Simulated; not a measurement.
## Relaxing TiSb in the wurtzite type

First guess:

```yaml
crystal:
  lattice:
    - [4.55586, 0.00000, 0.00000]
    - [-2.27793, 3.94549, 0.00000]
    - [0.00000, 0.00000, 7.42605]
  atoms:
    - { symbol: Ti, position: [0.33333, 0.66667, 0.00000] }
    - { symbol: Ti, position: [0.66667, 0.33333, 0.50000] }
    - { symbol: Sb, position: [0.33333, 0.66667, 0.37600] }
    - { symbol: Sb, position: [0.66667, 0.33333, 0.87600] }
```

Method: DFT, PBE, PAW with the program's default frozen-core files, scalar-relativistic.

Cell and atoms relax within the symmetry of the start on a 10×10×6 k mesh with 0.05 eV Fermi–Dirac smearing.

The start is built from a prototype, known or not as a phase of this compound; the cutoff is 420 eV.

Spin–orbit coupling is left out, though it moves levels of the heavy atoms by tenths of an eV or more.

(1) What is the pressure of the first guess?

(2) What does it relax to?

(3) How much energy does the relaxation release?

Answers

(1) -3.24 GPa.

(2) a = 4.774 Å, b = 4.774 Å, c = 5.487 Å, α = 90.00°, β = 90.00°, γ = 120.00° (conventional cell), 27.08 Å³ per atom:
```cif
data_structure
_symmetry_space_group_name_H-M 'P6_3/mmc'
_symmetry_Int_Tables_number 194
_cell_length_a 4.7741
_cell_length_b 4.7741
_cell_length_c 5.4874
_cell_angle_alpha 90.000
_cell_angle_beta 90.000
_cell_angle_gamma 120.000
_cell_volume 108.31
loop_
_atom_site_label
_atom_site_type_symbol
_atom_site_symmetry_multiplicity
_atom_site_Wyckoff_symbol
_atom_site_fract_x
_atom_site_fract_y
_atom_site_fract_z
_atom_site_occupancy
Ti1 Ti 2 d 0.33333 0.66667 0.75000 1
Sb1 Sb 2 c 0.33333 0.66667 0.25000 1
```

(3) 403 meV/atom.

Cost: the run behind this (4 atoms in its input) took 4.8 min on one thread (processor not recorded). Launch command: `dft run input.yaml --threads 1 --pin off --max-ram 3072MiB --backend cpu --events-out ev --progress --plain --runs-dir out`. The program was a development build.
